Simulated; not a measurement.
An input for a plane-wave PAW code:

```yaml
crystal:
  lattice:
    - [0.0, 3.8871817516, 3.8871817516]
    - [3.8871817516, 0.0, 3.8871817516]
    - [3.8871817516, 3.8871817516, 0.0]
  atoms:
    - { symbol: Ra, position: [0.0, 0.0, 0.0] }
    - { symbol: Br, position: [0.25, 0.25, 0.25] }
    - { symbol: Br, position: [0.75, 0.75, 0.75] }
basis:
  ecutwfc: 600
  ecutrho_ratio: 5
kpoints:
  mp_grid: { grid: [6, 6, 6] }
hamiltonian:
  xc: pbesol
scf:
  occupations: { method: gaussian, width: 0.05 }
output:
  forces: true
  stress: true
  eigenvalues: true
```

Launched as:
```sh
dft run input.yaml --threads 4 --pin off --max-ram 4096MiB --backend cpu --events-out ev --progress --plain --runs-dir out
```

The cell came from substitution into a structure type; whether the compound takes it is for experiment to say.

Problem. What will the run give?

Solution. Pressure 0.0 GPa, gap on the mesh 4.28 eV (PBEsol, scalar-relativistic).

Problem. About how long does the run take on 4 threads of Arm Neoverse V2, on a shared host, and how much memory does it need?

Solution. About 1.1 s, with a peak of 0.67 GiB.

The output:

```
Pseudopotentials: kind: paw
Pseudopotential: Ra, paw, valence charge 20, recommended cutoff 540 eV (normal), Ra.paw
Pseudopotential: Br, paw, valence charge 7, recommended cutoff 420 eV (normal), Br.paw
Crystal: 3 atoms, lattice volume = 117.472 Å³
Basis set: ecut = 600 eV, 3839 PW (Γ), exchange–correlation on 100×100×100 points (8 copies of the dense FFT grid, shifted against one another)
Bands: 21, of which v1, the nominal top of the filled ones, is band 17 counted from 1 (16 counted from 0)
Symmetry: 48 space group operations
Space group: Fm-3m (ITA 225), of the structure as read, at distance tolerance 4.9e-5 Å
k-points: 16 of 216
Initial density: superposition of atomic densities (chi_scale 0.1, normalization cell, long waves kept (reshape's long-wave potential 0.00 eV rms))
Initial wavefunctions: pseudopotential atomic-orbital guess
Functional: x = pbesol(κ = 0.804, μ = 0.12346), c = pbesol(β = 0.046)
```

SCF trace (energy estimate counted from the last row):
```tsv
iteration	ΔE (eV)	density residual (eV)
1	-2.191	5.06e0
2	-0.060	2.38e-1
3	4.6e-03	2.09e-2
4	1.4e-03	1.32e-3
5	1.1e-04	3.05e-5
6	1.0e-06	2.24e-7
7	0.000	5.80e-9
```

```
SCF 1 converged in 7 iterations: F = -20664.919892 eV  dr2 = 5.80e-9
SCF converged after 7 iterations
Free energy (F): -20664.919892 eV
E sigma→0 (E₀):  -20664.919892 eV
Fermi energy:    5.982348 eV
--- Per-component energies (eV) ---
  E_band       = -654.301685
  E_kinetic    = 593.636932
  E_local      = -3923.361617  (includes V_loc(G=0)·N_el)
  E_nonlocal   = 629.496539
  E_hartree    = 1448.474279
  E_xc         = -1118.645409
  E_vxc        = -405.443275  (∫ρ·V_xc dr)
  E_paw        = -15665.602302  (= ΣΔE_a)
  E_vpaw       = -445.575883  (= ΣTr[D̂ρ^β])
  E_aug_tail   = 0.000229  (compensation charges beyond the density's cutoff)
  E_ewald      = -2629.321298
  E_core_change = 0.402755  (= ΣΔE_core)
  E_smearing   =  0.000000  (= −TS)
--- Forces (eV/Å), atoms counted from 1 ---
  atom   1  Ra     0.00000000     0.00000000     0.00000000
  atom   2  Br     0.00000000     0.00000000     0.00000000
  atom   3  Br     0.00000000     0.00000000     0.00000000
--- Stress (GPa, compression-positive) ---
        0.008918       0.000000       0.000000
        0.000000       0.008918       0.000000
        0.000000       0.000000       0.008918
  P = ⅓ Tr σ = 0.0089 GPa (0.089 kbar)
--- Band table (eV; the first three rows and the last of 16) ---
  k-point 0: bands = ["-57.4796", "-57.4796", "-57.4750", "-57.4750", "-57.4750", "-23.5279", "-9.1040", "-8.6230", "-5.2903", "-5.2903", "-5.2903", "2.0288", "2.0288", "2.0288", "3.7069", "3.7069", "3.7069", "8.1196", "9.2902", "9.2902", "12.3094"]
  k-point 1: bands = ["-57.4796", "-57.4796", "-57.4750", "-57.4750", "-57.4750", "-23.5268", "-9.1108", "-8.6635", "-5.3018", "-5.3018", "-5.2362", "2.1333", "2.1333", "2.2567", "3.3904", "3.5995", "3.5995", "8.7331", "9.5033", "9.5033", "11.2748"]
  k-point 2: bands = ["-57.4796", "-57.4796", "-57.4750", "-57.4750", "-57.4750", "-23.5247", "-9.0919", "-8.7822", "-5.3245", "-5.3245", "-5.1097", "2.3729", "2.3729", "2.7063", "2.8887", "3.3754", "3.3754", "9.7994", "9.8499", "9.8499", "10.8913"]
  k-point 15: bands = ["-57.4796", "-57.4796", "-57.4750", "-57.4750", "-57.4750", "-23.5221", "-9.0776", "-8.9010", "-5.4001", "-5.2603", "-5.0064", "1.7499", "2.4761", "2.8643", "3.2822", "3.5837", "3.7863", "9.1872", "10.1128", "10.4587", "10.5678"]
```

Absolute energies hang on the potentials; compare differences alone.

Kohn–Sham gaps of semilocal functionals lie under measured ones, often by a third or more. Spin–orbit coupling, which matters for such heavy elements, is left out.
